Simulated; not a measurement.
The relaxation started from an entry of Materials Project.

A relaxed structure of ZrCuSi. Calculation: r2SCAN (plane waves to 500 eV, PAW, scalar-relativistic).

```cif
data_Cu4Si4Zr4
_chemical_formula_sum 'Zr4 Si4 Cu4'
_space_group_name_H-M_alt 'P 1'
_space_group_IT_number 1
_cell_length_a 6.50883
_cell_length_b 3.92187
_cell_length_c 7.25267
_cell_angle_alpha 90.000
_cell_angle_beta 90.000
_cell_angle_gamma 90.000
loop_
_space_group_symop_operation_xyz
  'x, y, z'
loop_
_atom_site_label
_atom_site_type_symbol
_atom_site_fract_x
_atom_site_fract_y
_atom_site_fract_z
_atom_site_occupancy
Zr1 Zr 0.50819 0.25000 0.69489 1
Zr2 Zr 0.49181 0.75000 0.30511 1
Zr3 Zr 0.99181 0.75000 0.19489 1
Zr4 Zr 0.00819 0.25000 0.80511 1
Si1 Si 0.28088 0.25000 0.09915 1
Si2 Si 0.71912 0.75000 0.90085 1
Si3 Si 0.21912 0.75000 0.59915 1
Si4 Si 0.78088 0.25000 0.40085 1
Cu1 Cu 0.82848 0.75000 0.57707 1
Cu2 Cu 0.17152 0.25000 0.42293 1
Cu3 Cu 0.67152 0.25000 0.07707 1
Cu4 Cu 0.32848 0.75000 0.92293 1
```

Task: Determine the symmetry and give the standard cell with its independent sites.

Result: Space group Pnma (No. 62); a = 6.509 Å, b = 3.922 Å, c = 7.253 Å, α = 90.00°, β = 90.00°, γ = 90.00°

| atom | site | symmetry | x | y | z |
|---|---|---|---|---|---|
| Zr | 4c | .m. | 0.0082 | 0.2500 | 0.8051 |
| Si | 4c | .m. | 0.2809 | 0.2500 | 0.0991 |
| Cu | 4c | .m. | 0.1715 | 0.2500 | 0.4229 |

Task: Give the shortest distances between elements (the closest pairs, up to four, under 3.6 Å).

Result: Cu–Si 2.36 Å; Si–Zr 2.77 Å; Cu–Zr 2.82 Å; Cu–Cu 3.17 Å.

```yaml
volume_per_atom: 15.43 Å³
density: 6.56 g/cm³
band_gap: zero (metallic)
Density of states at the Fermi level: about 0.40 states/eV/atom (0.05 eV Fermi–Dirac broadening, 6×10×5 k-mesh)
```

No spin polarisation in the result.

The run could not lose the symmetry of its start.
